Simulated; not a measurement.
Y2NO2:
```
CELL_PARAMETERS angstrom
      3.52518     0.00000     0.00000
     -1.76259     3.05289     0.00000
      0.00000     0.00000    36.00000
ATOMIC_POSITIONS crystal
  O  0.33333 0.66667 0.43604
  Y  0.66667 0.33333 0.45617
  N  0.00000 0.00000 0.49943
  Y  0.33333 0.66667 0.54005
  O  0.00000 0.00000 0.56396
```
The run is spin-polarised.
Free-standing layer in the xy plane with vacuum along z and no interaction between images.

Relaxed with r²SCAN+D4.

**Question.** All from DFT-r²SCAN+D4 with PAW potentials, unless another level is named. Give the magnetic order.

**Answer.** ferromagnetic.

**Question.** Next, the Bader charges?

**Answer.** O -1.40 to -1.27, Y +2.10 to +2.13, N -1.56 e.

**Question.** And the net moment?

**Answer.** 0.20 μB per atom.

Space group P3m1 (M2XT2 MXene (mixed sites)-type). The layer was typed in or built on a layer type; whether it exists free-standing was not checked. Symmetry was held in the r²SCAN+D4 relaxation; its stability against distortions is not shown here. The final state is ferromagnetic, chosen from 2 collinear starts compared on coarse meshes (ties went to the first, and starts can fall back to one state), not a proven ground state. Other orbital occupations within this spin state were not tried. No Hubbard U is applied.

Potentials: the later of the program's two PAW sets.
